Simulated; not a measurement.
AuBr: computed property card

AuBr:
```cif
data_Au4Br4
_chemical_formula_sum 'Au4 Br4'
_space_group_name_H-M_alt 'P 1'
_space_group_IT_number 1
_cell_length_a 6.83974
_cell_length_b 6.83974
_cell_length_c 6.83974
_cell_angle_alpha 116.880
_cell_angle_beta 116.880
_cell_angle_gamma 95.496
loop_
_space_group_symop_operation_xyz
  'x, y, z'
loop_
_atom_site_label
_atom_site_type_symbol
_atom_site_fract_x
_atom_site_fract_y
_atom_site_fract_z
_atom_site_occupancy
Au1 Au 0.87500 0.12500 0.75000 1
Au2 Au 0.87500 0.62500 0.75000 1
Au3 Au 0.37500 0.12500 0.25000 1
Au4 Au 0.87500 0.12500 0.25000 1
Br1 Br 0.30288 0.30288 0.00000 1
Br2 Br 0.05288 0.55288 0.50000 1
Br3 Br 0.44712 0.94712 0.50000 1
Br4 Br 0.69712 0.69712 0.00000 1
```

Space group I4_1/amd (No. 141); conventional cell a = b = 7.1598 Å, c = 9.1980 Å, α = β = γ = 90.00°.

Method: plane-wave PAW r²SCAN. Geometry: relaxed at this level of theory. Other levels are named where they apply.

### Cell and energy

| Property | Result |
|---|---|
| Volume per atom | 29.47 Å³ |
| Density | 7.80 g/cm³ |
| Formation energy from the elements (no fitted shifts) | -0.15 eV/atom |

### Electronic structure

| Item | Result |
|---|---|
| Band gap | 2.37 eV (direct) |
| Valence-band maximum | at Γ |
| Conduction-band minimum | at Γ |
| Electron effective mass | 0.33, 2.9, 2.9 mₑ (principal values) |
| Electron effective mass with spin–orbit coupling | 0.21, 0.23, 0.23 mₑ (principal values) |
| Hole effective mass | 0.22, 2.3, 2.3 mₑ (principal values) |
| Hole effective mass with spin–orbit coupling | 0.24, 1.3, 1.3 mₑ (principal values) |
| HSE06 gap on the r²SCAN cell | 2.86 eV |
| Gap with spin–orbit coupling | 2.09 eV |

### Mechanics

| Quantity | Result |
|---|---|
| Bulk modulus (Birch–Murnaghan fit) | 14.4 GPa |
| Pressure derivative B′ | 6.9 |

### Charges

| Item | Result |
|---|---|
| Bader charges | Au +0.20, Br -0.20 e |

The workflow started from an entry of the Crystallography Open Database (COD), which files this formula under 2 space groups. Its standing as an ambient phase is unchecked. The r²SCAN relaxation kept the symmetry of its start; whether a distortion lowers the energy is not shown. The references are the lowest solids computed at this level, not always the standard phases. Spin–orbit coupling is left out wherever it is not named.

Potentials: the later of the program's two PAW sets.
